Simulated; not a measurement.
# YH2Si2 as a free-standing sheet: computed properties

YH2Si2:
```yaml
crystal:
  lattice:
    - [3.20527, 0.00000, 0.00000]
    - [-1.60264, 2.77585, 0.00000]
    - [0.00000, 0.00000, 41.00000]
  atoms:
    - { symbol: H, position: [0.33333, 0.66667, 0.40801] }
    - { symbol: Si, position: [0.33333, 0.66667, 0.44437] }
    - { symbol: Y, position: [0.00000, 0.00000, 0.50000] }
    - { symbol: Si, position: [0.66667, 0.33333, 0.55563] }
    - { symbol: H, position: [0.66667, 0.33333, 0.59199] }
```
The layer is periodic in x and y and isolated along z.

Method: DFT-r²SCAN+D4 with PAW potentials. Lattice and atoms are relaxed at this level; other levels are named.

Structure:

| Quantity | Result |
|---|---|
| In-plane lattice | a = 3.205 Å |
| Distance between the outermost nuclei | 7.54 Å |

Electronic structure:

| Quantity | Value |
|---|---|
| Electronic character | metallic |
| Work function | 4.76 eV |
| Gap with spin–orbit coupling | none |

Charges:

| Quantity | Value |
|---|---|
| Bader charges | H -0.66, Si +0.10, Y +1.13 e |

Space group P-3m1 (H-capped MSi2 (111) trilayer-type). The layer was typed in or built on a layer type; whether it exists free-standing was not checked. Symmetry was held in the r²SCAN+D4 relaxation; whether a distortion lowers the energy is not shown. The run is not spin-polarised. Scalar-relativistic: spin–orbit coupling is off unless named, which matters more the heavier the elements.

Potentials: the later of the program's two PAW sets.
